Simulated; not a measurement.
GdMg (CsCl type, space group No. 221) under volume change, r²SCAN in a plane-wave PAW code, scaled uniformly.

| V (Å³/atom) | E − E(relaxed) (meV/atom) | P (GPa) |
|---|---|---|
| 25.657 | 33.9 | 4.58 |
| 26.502 | 14.4 | 2.85 |
| 27.348 | 3.4 | 1.33 |
| 28.194 | 0.0 | 0.00 |
| 29.040 | [?] | [?] |
| 29.886 | [?] | [?] |
| 30.731 | 26.0 | -3.08 |

Complete the blanks.


- 29.040, E − E(relaxed) (meV/atom): 3.1
- 29.040, P (GPa): -1.17
- 29.886, E − E(relaxed) (meV/atom): 12.1
- 29.886, P (GPa): -2.19

What does a third-order Birch–Murnaghan fit give for V₀, B₀ and B′?

V₀ = 28.19 Å³/atom, B₀ = 41.4 GPa, B′ = 3.4.

Space group Pm-3m (CsCl type). The first step of the workflow began from a Materials Project structure, measured or hypothetical; the Crystallography Open Database files this formula in space group No. 221, but the cells were not matched. Its standing as an ambient phase is unchecked. The cell was relaxed with r²SCAN under the symmetry of its start; its stability against distortions is not shown here. Spin order of the final state: ferromagnetic, chosen from 3 collinear starts compared on coarse meshes (ties went to the first, and starts can fall back to one state), not a proven ground state. The 4f shell is in the valence, and the state reached may lie above the lowest one. Other orbital occupations within this spin state were not tried. No Hubbard U is applied. Scalar-relativistic: spin–orbit coupling is off unless named, which matters more the heavier the elements.

Potentials: the later of the program's two PAW sets.
